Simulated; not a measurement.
input.yaml:

```yaml
crystal:
  lattice:
    - [2.0869358262, -5.5148025492, 0.0]
    - [2.0869358262, 5.5148025492, 0.0]
    - [0.0, 0.0, 4.1127673598]
  atoms:
    - { symbol: Pa, position: [0.85475, 0.14525, 0.25], spin: 2.0 }
    - { symbol: Pa, position: [0.14525, 0.85475, 0.75], spin: 2.0 }
    - { symbol: Ag, position: [0.564, 0.436, 0.25] }
    - { symbol: Ag, position: [0.436, 0.564, 0.75] }
basis:
  ecutwfc: 420
  ecutrho_ratio: 4
kpoints:
  mp_grid: { grid: [6, 6, 6] }
hamiltonian:
  xc: pbesol
scf:
  occupations: { method: gaussian, width: 0.05 }
output:
  forces: true
  stress: true
  eigenvalues: true
  populations: true
magnetization:
  spin_polarized: true
```

Launched as:
```sh
dft run input.yaml --threads 4 --pin off --max-ram 4096MiB --backend cpu --events-out ev --progress --plain --runs-dir out
```

The cell came from substitution into a structure type; no database entry of this phase was matched, which doesn't show that none exists.

The output:

```
band count auto-derived: 50 (N_el = 64.0; filled up to band 32; 41 by the electrons, moments and atoms)
Pseudopotentials: kind: paw
Pseudopotential: Pa, paw, valence charge 13, recommended cutoff 420 eV (normal), Pa.paw
Pseudopotential: Ag, paw, valence charge 19, recommended cutoff 420 eV (normal), Ag.paw
Crystal: 4 atoms, lattice volume = 94.668 Å³
Basis set: ecut = 420 eV, 1829 PW (Γ), exchange–correlation on 80×80×60 points (8 copies of the dense FFT grid, shifted against one another)
Bands: 50, of which v1, the nominal top of the filled ones, is band 32 counted from 1 (31 counted from 0)
Symmetry: 8 space group operations
Space group: Cmcm (ITA 63), of the structure as read, at distance tolerance 4.6e-5 Å
Magnetic group: BNS 63.457 (UNI 555), of the structure as read, at distance tolerance 4.6e-5 Å
k-points: 52 of 216
Initial density: superposition of atomic densities (chi_scale 0.1, normalization cell)
Starting moments: Σ|m| = 4 μB on 2 of 4 sites
Initial wavefunctions: pseudopotential atomic-orbital guess
Functional: x = pbesol(κ = 0.804, μ = 0.12346), c = pbesol(β = 0.046)
```

SCF trace (energy estimate counted from the last row):
| iteration | ΔE (eV) | density residual (eV) |
| --- | --- | --- |
| 1 | -3.054 | 1.69e1 |
| 2 | -0.521 | 2.31e0 |
| 3 | -0.050 | 2.97e-1 |
| 4 | 0.010 | 4.39e-2 |
| 5 | 0.010 | 2.46e-3 |
| 6 | 2.3e-03 | 2.23e-3 |
| 7 | 1.3e-03 | 4.90e-4 |
| 8 | 6.8e-04 | 3.39e-4 |
| 9 | 7.7e-05 | 6.26e-5 |
| 10 | 2.0e-06 | 2.53e-6 |
| 11 | 0.000 | 8.50e-8 |
| 12 | 0.000 | 1.29e-8 |
| 13 | 0.000 | 3.02e-9 |
| 14 | 0.000 | 1.26e-10 |

```
SCF 1 converged in 14 iterations: F = -41975.916284 eV  dr2 = 1.26e-10
SCF converged after 14 iterations
Magnetization:  0.0000 μB (32.0000 up, 32.0000 down)
Absolute magnetization: 0.0000 μB (∫|ρ↑−ρ↓|, with the PAW one-centre terms)
Per-site moments (μB) at R_I (Å): [(0.00000, 1.26383), (0.00000, 1.26383), (0.00000, 1.02893), (0.00000, 1.02893)]
Free energy (F): -41975.916284 eV
E sigma→0 (E₀):  -41975.909822 eV
Entropy (-TS):   -0.012923 eV (-3.231 meV/atom)
Fermi energy:    16.972840 eV
--- Forces (eV/Å), atoms counted from 1 ---
  atom   1  Pa     0.00000000     0.66020746     0.00000000
  atom   2  Pa     0.00000000    -0.66020746     0.00000000
  atom   3  Ag     0.00000000    -2.02468861     0.00000000
  atom   4  Ag     0.00000000     2.02468861     0.00000000
--- Stress (GPa, compression-positive) ---
       -4.174690       0.000000       0.000000
        0.000000       0.420061       0.000000
        0.000000       0.000000       3.252660
  P = ⅓ Tr σ = -0.1673 GPa (-1.673 kbar)
--- Löwdin populations: 4 sites ---
  site symbol       q [e]    m [muB]
     0     Pa     13.5738     0.0000
     1     Pa     13.5738     0.0000
     2     Ag     18.3112     0.0000
     3     Ag     18.3112     0.0000
```

In short (PBEsol): pressure -0.2 GPa, gap on the mesh zero (metallic), no spin moment left, largest force component 2.025 eV/Å.

Total energies depend on the potentials used, so only differences within one code and one set of settings carry meaning.

These numbers lack spin–orbit coupling. The starting moments died out; a magnetic state reached from other starts isn't excluded. The k-mesh is coarse, so small energy differences aren't converged.

Cost: the PBEsol single point behind this (4 atoms in its input) took 33 s (wall time) on 4 threads (processor not recorded). The program was a development build.
